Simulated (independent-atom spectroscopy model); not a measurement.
Calculated for a thin film: kinematic factor at the mean atomic weight, Rutherford cross section in the laboratory frame with L'Ecuyer screening, area = atoms × cross section. Energy loss, isotope splitting and nuclear resonances are left out, resolution is ideal, and atoms about as light as the ion give no peak. Conditions: 3 MeV ⁷Li ions, scattering angle 120°.

Q: Every element of the compound shows at least one peak. Which elements are present, and in what ratio?

```
energy (keV)  relative intensity
        1500                 6.2
        1996                16.4
        2296               100.0
```

In this model the signal per atom, relative to the largest, is 0.186 for the peak at 1500, 0.493 for the peak at 1996, 1.00 for the peak at 2296.

A: CrPSe₃. Assignments: 1500 P, 1996 Cr, 2296 Se. Intensity over signal per atom gives P 6.2/0.186 ≈ 33, Cr 16.4/0.493 ≈ 33, Se 100.0/1.00 ≈ 100, in the ratio 1 : 1 : 3.
